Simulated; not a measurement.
**Calculated with an electronic-structure code: CoAuO$_{2}$, relaxation**

Input:

```yaml
crystal:
  lattice:
    - [1.53988, 2.653487, 0.006607]
    - [-1.464898, 2.610196, -0.012356]
    - [0.014731, -1.761515, 6.386247]
  atoms:
    - { symbol: Au, position: [0.924384, 0.032371, 0.008814] }
    - { symbol: Co, position: [0.455222, 0.52403, 0.530159] }
    - { symbol: O, position: [0.186769, 0.03418, 0.280341] }
    - { symbol: O, position: [0.784072, 0.880908, 0.664245] }
kpoints:
  mp_grid: { grid: [7, 7, 3], shift: [0.5, 0.0, 0.5] }
magnetization:
  spin_polarized: true
scf:
  occupations: { method: gaussian, width: 0.011 }
  lower_state_search: "off"
hamiltonian:
  pseudopotentials: { kind: paw }
  xc: pbe
  hubbard:
    projectors: all-electron-ortho-atomic
    sites: [{ species: Co, l: d, u: 4.46, j: 0.72 }]
basis:
  ecutwfc: 420
  fft_grid_basis: typed
relax:
  max_steps: 40
  cell: { p_target: 0.0 }
output:
  forces: true
  stress: true
  eigenvalues: true
  bader: true
  populations: true
  elf: true
  write_potential: true
  volumetric_format: npy
  dos:
    e_range: [-12, 8]
    de: 0.05
    projected: { site_lists: { Au: [Au], Co: [Co], O: [O] } }
  write_density: true
checkpoint:
  read: saved_state
```

The command:

```bash
dft run input.yaml --threads 2 --pin off --max-ram 4096MiB --backend cpu --events-out ev --progress --plain --runs-dir out
```

Origin of the cell: a cell with some sites substituted, so it need not be a known compound.

The saved state is a converged single point of the same cell, with its larger moments on Co2 up.

Excerpt of the output:

```
Au: projections on atomic orbitals take those of the free atom [Kr 4d10 4f14] 5s2 5p6 5d10 6s1, of charge +0.00 (hamiltonian.pseudopotentials.projection_atoms); the dataset's partial waves le […]
Co: projections on atomic orbitals take those of the free atom [Ne] 3s2 3p6 3d7 4s2, of charge +0.00 (hamiltonian.pseudopotentials.projection_atoms); the dataset's partial waves leave at most […]
O: projections on atomic orbitals take those of the free atom [He] 2s2 2p4, of charge +0.00 (hamiltonian.pseudopotentials.projection_atoms); the dataset's partial waves leave at most 1.9e-8 o […]
band count auto-derived: 30 (N_el = 48.0; filled up to band 24; 29 by the electrons, moments and atoms)
Pseudopotentials: kind: paw
Pseudopotential: Au, paw, valence charge 19, recommended cutoff 420 eV (normal), Au.paw
Pseudopotential: Co, paw, valence charge 17, recommended cutoff 420 eV (normal), Co.paw
Pseudopotential: O, paw, valence charge 6, recommended cutoff 420 eV (normal), O.paw
Functional definition: PBE
  exchange = pbe_x(kappa = kappa, mu = beta*pi^2/3)
  correlation = pbe_c(beta = beta)
[… 13 lines left out …]
Initial density: read from a saved state, or passed on in memory by an earlier SCF of this step, an earlier step, the calling program or the single point that the run made first
Functional: x = pbe(κ = 0.804, μ = 0.219515), c = pbe(β = 0.066725)
SCF iter   1: F=—  HF=-19403.884117 eV  Δρ=2.93e-2  dr2=1.71e-2  dr2_m=2.00e-1  M=2.326 μB ∫|m|=3.016 μB
SCF iter   2: F=—  HF=-19404.212893 eV  Δρ=2.06e-2  dr2=8.18e-3  dr2_m=9.80e-2  M=2.326 μB ∫|m|=3.021 μB
SCF iter   3: F=—  HF=-19404.823299 eV  Δρ=4.10e-3  dr2=1.63e-2  dr2_m=1.07e-3  M=2.295 μB ∫|m|=3.067 μB
SCF iter   4: F=—  HF=-19404.823084 eV  Δρ=6.96e-4  dr2=2.90e-4  dr2_m=6.55e-5  M=2.322 μB ∫|m|=3.040 μB
SCF iter   5: F=—  HF=-19404.823705 eV  Δρ=3.38e-4  dr2=5.30e-5  dr2_m=2.35e-5  M=2.323 μB ∫|m|=3.041 μB
SCF iter   6: F=—  HF=-19404.823925 eV  Δρ=1.45e-4  dr2=3.10e-5  dr2_m=3.63e-6  M=2.322 μB ∫|m|=3.041 μB
SCF iter   7: F=—  HF=-19404.823934 eV  Δρ=8.00e-5  dr2=8.77e-6  dr2_m=9.93e-7  M=2.322 μB ∫|m|=3.043 μB
SCF iter   8: F=—  HF=-19404.823935 eV  Δρ=5.24e-5  dr2=2.69e-6  dr2_m=2.77e-7  M=2.322 μB ∫|m|=3.043 μB
SCF iter   9: F=—  HF=-19404.823935 eV  Δρ=4.78e-5  dr2=3.12e-6  dr2_m=2.30e-7  M=2.322 μB ∫|m|=3.043 μB
SCF iter  10: F=—  HF=-19404.823935 eV  Δρ=1.25e-5  dr2=7.53e-8  dr2_m=1.88e-8  M=2.322 μB ∫|m|=3.043 μB
SCF iter  11: F=-19404.823936 eV  HF=-19404.823936 eV  Δρ=1.07e-5  dr2=7.90e-8  dr2_m=1.26e-8  M=2.322 μB ∫|m|=3.043 μB
relax step   1: F+E_penalty+E_count = -19404.823936 eV  Δ(F+E_penalty+E_count) = +0.000e0 eV  max|allowed force component| = 5.830e0 eV/Å  Δτ_max = 0.0000 Å  P = +9.932 GPa  Ω = 50.476 Å³  (1 […]
relax step   2: F+E_penalty+E_count = -19405.718308 eV  Δ(F+E_penalty+E_count) = -8.944e-1 eV  max|allowed force component| = 2.145e0 eV/Å  Δτ_max = 0.1947 Å  P = +0.120 GPa  Ω = 51.882 Å³  e […]
relax step   3: F+E_penalty+E_count = -19406.220530 eV  Δ(F+E_penalty+E_count) = -5.022e-1 eV  max|allowed force component| = 1.148e0 eV/Å  Δτ_max = 0.2000 Å  P = +4.254 GPa  Ω = 48.873 Å³  e […]
relax step   4: F+E_penalty+E_count = -19406.337589 eV  Δ(F+E_penalty+E_count) = -1.171e-1 eV  max|allowed force component| = 2.199e-1 eV/Å  Δτ_max = 0.0984 Å  P = +0.208 GPa  Ω = 50.146 Å³ […]
relax step   5: F+E_penalty+E_count = -19406.341578 eV  Δ(F+E_penalty+E_count) = -3.988e-3 eV  max|allowed force component| = 5.603e-2 eV/Å  Δτ_max = 0.0283 Å  P = -0.083 GPa  Ω = 50.219 Å³ […]
relax step   6: F+E_penalty+E_count = -19406.341886 eV  Δ(F+E_penalty+E_count) = -3.088e-4 eV  max|allowed force component| = 6.139e-2 eV/Å  Δτ_max = 0.0161 Å  P = +0.021 GPa  Ω = 50.163 Å³ […]
relax step   7: F+E_penalty+E_count = -19406.342538 eV  Δ(F+E_penalty+E_count) = -6.519e-4 eV  max|allowed force component| = 1.937e-2 eV/Å  Δτ_max = 0.0094 Å  P = +0.050 GPa  Ω = 50.159 Å³ […]
relax step   8: F+E_penalty+E_count = -19406.342439 eV  Δ(F+E_penalty+E_count) = +9.947e-5 eV  max|allowed force component| = 6.503e-3 eV/Å  Δτ_max = 0.0024 Å  P = -0.052 GPa  Ω = 50.195 Å³ […]
relax step   9: F+E_penalty+E_count = -19406.342534 eV  Δ(F+E_penalty+E_count) = -9.537e-5 eV  max|allowed force component| = 1.234e-3 eV/Å  Δτ_max = 0.0008 Å  P = +0.015 GPa  Ω = 50.170 Å³ […]
relax step  10: F+E_penalty+E_count = -19406.347083 eV  Δ(F+E_penalty+E_count) = -4.549e-3 eV  max|allowed force component| = 1.605e-3 eV/Å  Δτ_max = 0.0000 Å  P = +0.162 GPa  Ω = 50.170 Å³  stress off target by 5.13e-1 GPa […]
relax step  11: F+E_penalty+E_count = -19406.347064 eV  Δ(F+E_penalty+E_count) = +1.938e-5 eV  max|allowed force component| = 1.624e-2 eV/Å  Δτ_max = 0.0022 Å  P = +0.072 GPa  Ω = 50.260 Å³ […]
relax step  12: F+E_penalty+E_count = -19406.347001 eV  Δ(F+E_penalty+E_count) = +6.304e-5 eV  max|allowed force component| = 3.010e-3 eV/Å  Δτ_max = 0.0021 Å  P = -0.004 GPa  Ω = 50.294 Å³ […]
relax step  13: F+E_penalty+E_count = -19406.347472 eV  Δ(F+E_penalty+E_count) = -4.711e-4 eV  max|allowed force component| = 3.107e-3 eV/Å  Δτ_max = 0.0000 Å  P = +0.013 GPa  Ω = 50.294 Å³  stress off target by 6.43e-2 GPa […]
relax step  14: F+E_penalty+E_count = -19406.347447 eV  Δ(F+E_penalty+E_count) = +2.511e-5 eV  max|allowed force component| = 8.342e-4 eV/Å  Δτ_max = 0.0004 Å  P = -0.000 GPa  Ω = 50.303 Å³ […]
relax step  15: F+E_penalty+E_count = -19406.347467 eV  Δ(F+E_penalty+E_count) = -2.079e-5 eV  max|allowed force component| = 7.459e-4 eV/Å  Δτ_max = 0.0000 Å  P = +0.000 GPa  Ω = 50.303 Å³  stress off target by 2.21e-2 GPa […]
SCF 15 converged in 14 iterations: F = -19406.347467 eV  dr2 = 9.24e-12
basis re-selected at this cell: Δ(F+E_penalty+E_count) = -2.079e-5 eV, ΔP = +0.000 GPa vs the last step (what re-selecting the basis moved, of the pressure what is left beyond the Pulay corre […]
SCF converged after 14 iterations
Magnetization: 2.0009 μB (25.0004 up, 22.9996 down)
Absolute magnetization: 2.9948 μB (∫|ρ↑−ρ↓|, with the PAW one-centre terms)
Spin contamination: 0.5062 ħ² per cell (⟨S²⟩ above its minimum at these occupations)
Per-site moments (μB) at R_I (Å): [(-0.171162, 0.832297), (2.294340, 0.837112), (-0.121593, 0.832297), (-0.121529, 0.832329)]
Free energy (F): -19406.347467 eV
Harris-Foulkes:  -19406.347467 eV  (|F-HF|=1.09e-11)
Internal energy: -19406.347387 eV  (E = F + TS)
E sigma→0 (E₀):  -19406.347427 eV
Entropy (-TS):   -0.000081 eV (-0.020 meV/atom)
Fermi energy:    11.982510 eV
--- Per-component energies (eV) ---
  E_band       = -686.655563
  E_kinetic    = 1392.221409
  E_local      = -6306.017708  (includes V_loc(G=0)·N_el)
  E_nonlocal   = 630.925891
  E_hartree    = 2593.315831
  E_xc         = -528.910898
  E_vxc        = -661.070022  (∫ρ·V_xc dr)
  E_hubbard    = 0.695127  (on-site DFT+U / exact-exchange correction)
  E_vhub       = -12.037771  (the Hubbard potential's part of the band-sum identity)
  E_paw        = -11536.643482  (= ΣΔE_a)
  E_vpaw       = -917.315474  (= ΣTr[D̂ρ^β])
  E_aug_tail   = 0.006592  (compensation charges beyond the density's cutoff)
  E_ewald      = -5651.940149
  E_smearing   = -0.000081  (= −TS)
  Σ components = -19406.347467   (vs F -19406.347467, Δ=0.00e0)
--- DFT+U+J on-site energies (Liechtenstein; fll double counting; per corrected site; eV) ---
  site 1 (l=d): U=4.4600  J=0.7200  Tr N=7.1808  E_int=91.904360  E_dc=91.209233  E_U=0.695127
--- Forces (eV/Å), atoms counted from 1 ---
  atom   1  Au    -0.000319    -0.000111    -0.000630
  atom   2  Co     0.000204     0.000371    -0.000729
  atom   3  O     -0.000631     0.000303     0.000642
  atom   4  O      0.000746    -0.000563     0.000719
  max |Σ_I F_I| component: 1.30e-6 eV/Å
--- Stress (GPa, compression-positive) ---
        0.005513      -0.004245       0.012881
       -0.004243      -0.013466      -0.008486
        0.012895      -0.008483       0.008134
  P = ⅓ Tr σ = 0.0001 GPa (0.001 kbar)
Occupation matrices written to <dir>
--- Relaxed structure (12 steps of the walk, 12 accepted, 3 SCFs on fresh bases) ---
  F+E_penalty+E_count = -19406.347467 eV   max|allowed force component| = 7.459e-4 eV/Å   (the final SCF, on the basis selected at the relaxed cell)
  cell:  # Å, volume = 50.3034 Å³
    - [1.559831, 2.678792, -0.010433]
    - [-1.557343, 2.677789, -0.007705]
    - [-0.003119, -1.807971, 6.031420]
  atoms:
    - { symbol: Au, position: [0.962637, -0.007141, -0.004109] }
    - { symbol: Co, position: [0.462598, 0.492880, 0.495899] }
    - { symbol: O, position: [0.077129, 0.105226, 0.330762] }
    - { symbol: O, position: [0.848082, 0.880524, 0.661007] }
--- Löwdin populations: 4 sites ---
  site symbol       q [e]    m [muB]
     0     Au     18.3814    -0.2190
     1     Co     15.6995     2.4416
     2      O      6.8499    -0.1212
     3      O      6.8499    -0.1211
  spilling = 0.004570 (of n_electrons = 48.000000)
--- Bader charges: 4 sites ---
  site symbol  charge [e]  shift [e]    m [muB]
     0     Au      0.5232     0.0012    -0.2188
     1     Co      1.4378     0.0009     2.4417
     2      O     -0.9805     0.0001    -0.1111
     3      O     -0.9805     0.0001    -0.1110
  estimated error of the sums over rays = 3.8e-4 e
```

Before:

Space group P1 (No. 1); the run's cell has a = 3.068 Å, b = 2.993 Å, c = 6.625 Å, α = 103.71°, β = 103.11°, γ = 59.43°. Shortest distances: Co–O 1.79 Å, Au–O 1.80 Å, O–O 2.76 Å, Au–Au 2.99 Å, Co–Co 2.99 Å, Au–Co 3.50 Å.

After:

Space group C2/m (No. 12); the run's cell has a = 3.100 Å, b = 3.098 Å, c = 6.297 Å, α = 104.50°, β = 104.57°, γ = 60.39°. Shortest distances: Au–O 2.02 Å, Co–O 2.03 Å, O–O 2.66 Å, Au–Au 3.10 Å, Co–Co 3.10 Å, Au–Co 3.49 Å.

```yaml
Free_energy_lowered_by: 380.9 meV/atom
Volume_change: -0.34 %
Final_pressure: 0.00 GPa
Relaxation_steps_listed: 15
Gap_on_the_mesh: none (metal)
Site_moments_at_the_end_small_spheres_which_read_low: Co2 +2.3 μB
Total_moment: 2.00 μB
```

Caveats: no spin-orbit coupling, though heavy elements are present; the given cell is far from equilibrium, with atoms too close or a volume far off; the k mesh is coarse if the cell is a metal; the magnetic state was chosen at the start cell and may not be the lowest after relaxing.

It ran for 2.1 min on 2 threads of AMD EPYC 9R45 96-Core Processor (Zen 5), with other jobs on the host, peak memory 0.63 GiB, from a saved density.
